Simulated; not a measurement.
V₂O₃ (corundum, R-3c) under volume change, PBEsol (plane waves, PAW), shape and atoms relaxed at each volume.

```json
[
 {"V (Å³/atom)": "8.527", "E − E(relaxed) (meV/atom)": "69.6", "P (GPa)": "28.40"},
 {"V (Å³/atom)": "8.808", "E − E(relaxed) (meV/atom)": "29.5", "P (GPa)": "17.60"},
 {"V (Å³/atom)": "9.089", "E − E(relaxed) (meV/atom)": "7.0", "P (GPa)": "8.19"},
 {"V (Å³/atom)": "9.371", "E − E(relaxed) (meV/atom)": "0.0", "P (GPa)": "0.00"},
 {"V (Å³/atom)": "9.652", "E − E(relaxed) (meV/atom)": "6.3", "P (GPa)": "-6.99"},
 {"V (Å³/atom)": "9.933", "E − E(relaxed) (meV/atom)": "23.9", "P (GPa)": "-12.92"},
 {"V (Å³/atom)": "10.214", "E − E(relaxed) (meV/atom)": "51.1", "P (GPa)": "-17.93"}
]
```

**Question.** What does a third-order Birch–Murnaghan fit give for V₀, B₀ and B′?

**Answer.** V₀ = 9.37 Å³/atom, B₀ = 249 GPa, B′ = 4.0.

Symmetry was held in the PBEsol relaxation. The final state is ferromagnetic, chosen from 5 collinear starts compared on coarse meshes (ties went to the first, and starts can fall back to one state), not a proven ground state. No Hubbard U is applied.

Potentials: the earlier of the program's two PAW sets. The files were generated under PBE; for other functionals the program regenerates the frozen cores, and for LDA and PBEsol the local potential too.
